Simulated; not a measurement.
input.yaml:

```yaml
crystal:
  lattice:
    - [-1.8135937798, 1.8135937798, 5.2124974173]
    - [1.8135937798, -1.8135937798, 5.2124974173]
    - [1.8135937798, 1.8135937798, -5.2124974173]
  atoms:
    - { symbol: Pa, position: [0.0, 0.0, 0.0], spin: 1.06 }
    - { symbol: Ag, position: [0.3138102343, 0.3138102343, 0.0] }
    - { symbol: Ag, position: [0.6861897657, 0.6861897657, 0.0] }
basis:
  ecutwfc: 420
  ecutrho_ratio: 4
kpoints:
  mp_grid: { grid: [6, 6, 6] }
hamiltonian:
  xc: pbe
  hubbard: { sites: [{ species: Pa, l: f, u_eff: 3.0 }] }
scf:
  occupations: { method: gaussian, width: 0.05 }
  lower_state_search: "off"
output:
  forces: true
  stress: true
  eigenvalues: true
  populations: true
  hubbard: { sites: [{ species: Pa, l: f }] }
magnetization:
  spin_polarized: true
```

The structure was built from a prototype; whether the compound forms in it isn't claimed.

Problem. Predict the main results.

Solution. Pressure 0.0 GPa, gap on the mesh zero (metallic), site spin moments Pa 1.03 μB, largest force component 0.015 eV/Å (PBE+U, scalar-relativistic).

Output, machine lines left out:

```
Ag: projections on atomic orbitals take those of the free atom [Ar 3d10] 4s2 4p6 4d10 5s1, of charge +0.00 (hamiltonian.pseudopotentials.projection_atoms); the dataset's partial waves leave at most 1.2e-5 of an orbital's norm unspanned inside its sphere
band count auto-derived: 35, from the close of a first SCF at 32 (N_el = 51.0; filled up to band 26; 32 by the electrons, moments and atoms)
Pseudopotentials: kind: paw
Pseudopotential: Pa, paw, valence charge 13, recommended cutoff 420 eV (normal), Pa.paw
Pseudopotential: Ag, paw, valence charge 19, recommended cutoff 420 eV (normal), Ag.paw
Crystal: 3 atoms, lattice volume = 68.578 Å³
Basis set: ecut = 420 eV, 1333 PW (Γ), FFT grids on a1+a3, a2+a3, a3, exchange–correlation on 50×50×80 points (8 copies of the dense FFT grid, shifted against one another)
Bands: 32, of which v1, the nominal top of the filled ones, is band 26 counted from 1 (25 counted from 0)
Symmetry: 16 space group operations
Space group: I4/mmm (ITA 139), of the structure as read, at distance tolerance 4.1e-5 Å
Magnetic group: BNS 139.531 (UNI 1191), of the structure as read, at distance tolerance 4.1e-5 Å
k-points: 30 of 216
Initial density: superposition of atomic densities (chi_scale 0.1, normalization cell)
Starting moments: Σ|m| = 1.06 μB on 1 of 3 sites
Initial wavefunctions: pseudopotential atomic-orbital guess
Functional: x = pbe(κ = 0.804, μ = 0.21951), c = pbe(β = 0.06672)
```

SCF trace (energy estimate counted from the last row; the run made several SCF loops, for ionic steps, more bands or searches for a lower state, numbered loop.iteration):
```
iteration  ΔE (eV)  density residual (eV)  M (μB)
      1.1   -1.155                 8.04e0   0.586
      1.2    0.041                 2.75e0   0.529
      1.3    0.707                2.39e-1   0.821
      1.4    0.704                1.75e-1   0.901
      1.5    0.673                2.79e-2   0.914
      1.6    0.641                1.23e-2   1.025
      1.7    0.608                8.11e-3   1.082
      1.8    0.555                4.73e-2   1.201
      1.9    0.373                4.63e-1   1.398
     1.10    0.188                4.44e-1   1.403
     1.11    0.082                3.63e-1   1.393
     1.12    0.075                1.15e-1   1.303
     1.13    0.022                4.11e-3   1.204
        …        …                      …       …
     1.18    0.000                1.02e-7   1.197
     1.19    0.000                2.75e-9   1.197
      2.1    0.000                3.31e-9   1.197
      2.2    0.000                1.61e-9   1.197
```

```
SCF 2 converged in 2 iterations: F = -28827.043282 eV  dr2 = 1.61e-9
SCF converged after 21 iterations (19 of them on 32 bands)
Magnetization: 1.1967 μB (26.0983 up, 24.9017 down)
Absolute magnetization: 1.2280 μB (∫|ρ↑−ρ↓|, with the PAW one-centre terms)
Per-site moments (μB) at R_I (Å): [(1.03219, 1.32680), (0.00008, 1.19186), (0.00008, 1.19186)]
Free energy (F): -28827.043282 eV
E sigma→0 (E₀):  -28827.042612 eV
Entropy (-TS):   -0.001341 eV (-0.447 meV/atom)
Fermi energy:    16.181192 eV
--- Forces (eV/Å), atoms counted from 1 ---
  atom   1  Pa     0.00000000     0.00000000     0.00000000
  atom   2  Ag     0.00000000     0.00000000    -0.01510420
  atom   3  Ag     0.00000000     0.00000000     0.01510420
--- Stress (GPa, compression-positive) ---
        0.137466       0.000000       0.000000
        0.000000       0.137466       0.000000
        0.000000       0.000000      -0.217208
  P = ⅓ Tr σ = 0.0192 GPa (0.192 kbar)
--- Band table (eV; the first three rows and the last of 60) ---
  k-point 0 ↑: bands = ["-76.2734", "-76.2649", "-39.7778", "-39.7534", "-39.7370", "-39.7370", "-39.6793", "-39.6793", "-26.9596", "-3.2447", "-2.9585", "-2.9585", "9.2398", "10.3175", "10.8522", "10.8741", "11.1630", "11.2456", "11.2456", "11.5891", "11.6744", "11.6744", "12.3318", "13.9119", "14.2353", "15.1613", "17.0872", "17.1435", "17.1435", "17.5761", "17.8688", "17.9176", "17.9176", "18.0511", "18.0511"]
  k-point 1 ↑: bands = ["-76.2715", "-76.2649", "-39.7776", "-39.7625", "-39.7397", "-39.7151", "-39.6935", "-39.6786", "-26.9355", "-3.1974", "-3.1870", "-3.1748", "10.0491", "10.5349", "10.6568", "10.8336", "11.1508", "11.2146", "11.2814", "11.4001", "11.7867", "11.9916", "12.2725", "14.0520", "14.9689", "15.8353", "16.2446", "16.5974", "16.8920", "17.3424", "17.5684", "17.6611", "18.0167", "18.0702", "19.3403"]
  k-point 2 ↑: bands = ["-76.2685", "-76.2647", "-39.7741", "-39.7650", "-39.7453", "-39.7248", "-39.6877", "-39.6772", "-26.8903", "-3.5890", "-3.5714", "-3.0801", "10.3156", "10.5449", "10.8500", "10.8892", "11.2884", "11.3756", "11.4254", "11.4325", "12.0448", "12.0589", "13.3099", "14.4998", "14.8810", "15.1192", "15.8660", "16.8733", "16.9535", "17.4534", "17.6452", "17.7623", "17.9268", "18.7217", "19.1333"]
  k-point 29 ↓: bands = ["-76.2708", "-76.2598", "-39.7744", "-39.7529", "-39.7341", "-39.7341", "-39.6773", "-39.6773", "-26.4062", "-2.6231", "-2.5853", "-2.5853", "10.1874", "10.3429", "10.7205", "10.8861", "11.2193", "11.2193", "11.5423", "11.5423", "11.5760", "11.8290", "12.3114", "12.4150", "15.5458", "17.5543", "17.5543", "17.5800", "18.0516", "18.1316", "18.1316", "18.2126", "18.3893", "19.7650", "19.7650"]
--- Löwdin populations: 3 sites ---
  site symbol       q [e]    m [muB]
     0     Pa     13.6379     1.2185
     1     Ag     18.5788    -0.0125
     2     Ag     18.5788    -0.0125
--- Occupation matrices: 1 shell (run DFT+U table (all-electron-ortho-atomic); ε = 7.42e-4) ---
  Pa0 f_5F up     Tr n = 1.1688  λ = 0.024 0.024 0.029 0.031 0.046 0.046 0.967
  Pa0 f_5F dn     Tr n = 0.1613  λ = 0.019 0.021 0.021 0.021 0.024 0.028 0.028
```

A lower electronic state was seen at or near this cell, so these numbers belong to a metastable solution. Scalar-relativistic only: spin–orbit splittings of the heavy atoms' levels are missing. Site moments are of spin, integrated over atomic spheres. A U this large suits insulating oxides and halides; in metallic or weakly ionic compounds it tends to overlocalise the f shell and to swell the cell, often by several per cent. Moments, order and f weight that it makes in a metal aren't predictions. The k-mesh is coarse, so small energy differences aren't converged.

Timing: of two timed runs behind this (inputs of 3 atoms), the shorter took 19 s of wall time and the longer 2.5 min, on 2 threads (processor not recorded). For example: PBE+U single point, 19 s. The program was a development build.
